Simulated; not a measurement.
Task: ZnS (rock salt, space group No. 225) is relaxed with LDA in a plane-wave PAW code. What lattice parameters of the conventional cell result?

Result: a = 4.966 Å.

Task: Is it a metal or does it have a gap at this level?

Result: No gap at this level.

Space group Fm-3m (rock salt). This is a known high-pressure phase of the composition, computed here at zero pressure and temperature. Symmetry was held in the LDA relaxation; of distortions, only those at the zone centre were tested.

Potentials: the earlier of the program's two PAW sets. The files were generated under PBE; for other functionals the program regenerates the frozen cores, and for LDA and PBEsol the local potential too.
